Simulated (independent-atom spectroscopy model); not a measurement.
Calculated thin-foil intensities (RBEB ionisation, xraylib yields and rates) for an ideal detector. Only a fixed set of main lines is modelled (Kα, Kβ; from Sc Lℓ, Lη, Lα, Lβ1-4,6,15, Lγ1-3; from Gd Mα and Mβ, which are rough), and Siegbahn partners within 80 eV are merged at their weighted mean. Lines under 0.5 % are left out. Conditions: 100 keV beam, spectrum up to 10 keV.

Q: Every element of the compound shows at least one peak. Which elements are present, and in what ratio?

```
energy (keV)  relative intensity
       1.120                 4.3
       1.155                 1.6
       1.282                92.8
       1.317                39.2
       1.384                 5.5
       1.740                80.3
       1.836                 2.2
       1.902                 3.8
       1.996                 1.1
       2.166               100.0
       2.257                35.8
       2.312                0.64
       2.329                 8.1
       2.367                 2.4
       2.462                0.89
       2.664                 1.2
```

In this model the signal per atom, relative to the largest, is 0.928 for the peak at 1.282, 0.803 for the peak at 1.740, 1.00 for the peak at 2.166.

A: NbSiAs. Assignments: 1.120 As Lℓ, 1.155 As Lη, 1.282 As Lα1,2, 1.317 As Lβ1, 1.384 As Lβ3,4, 1.740 Si Kα1,2, 1.836 Si Kβ1,3, 1.902 Nb Lℓ, 1.996 Nb Lη, 2.166 Nb Lα1,2, 2.257 Nb Lβ1, 2.312 Nb Lβ6, 2.329 Nb Lβ3,4, 2.367 Nb Lβ2,15, 2.462 Nb Lγ1, 2.664 Nb Lγ2,3. Intensity over signal per atom gives As 92.8/0.928 ≈ 100, Si 80.3/0.803 ≈ 100, Nb 100.0/1.00 ≈ 100, in the ratio 1 : 1 : 1.
